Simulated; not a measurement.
According to PBE (plane waves, PAW), KLaS$_{2}$ in the trigonal phase (R-3m; S on 6c, La on 3b, K on 3a) relaxes to a = 4.299 Å, c = 22.090 Å. La has 6 nearest neighbours from 2.92 Å (octahedral); K has 6 nearest neighbours from 3.28 Å (octahedral). Its formation energy from the elements is -1.93 eV/atom, with no fitted shifts.

It is gapped at this level: 2.69 eV (indirect). The valence maximum lies at Γ and the conduction minimum at F (3 equivalent valleys). The electron mass is 0.57, 0.57, 2.0 mₑ (principal values).

An equation-of-state fit gives a bulk modulus of 363 kbar.

The measured cell (COD 2105798, doi:10.1107/S2052520613034574; 300 K, pressure taken as ambient) has 28.79 Å³ per atom; the computed volume differs by 2.4 %, which includes thermal expansion and zero-point motion.

The workflow started from an entry of the Crystallography Open Database (COD, 300 K). Its standing as an ambient phase is unchecked. Symmetry was held in the PBE relaxation; whether a distortion lowers the energy is not shown. The references are the lowest solids computed at this level, not always the standard phases. Scalar-relativistic: spin–orbit coupling is off unless named, which matters more the heavier the elements.

Potentials: the later of the program's two PAW sets.
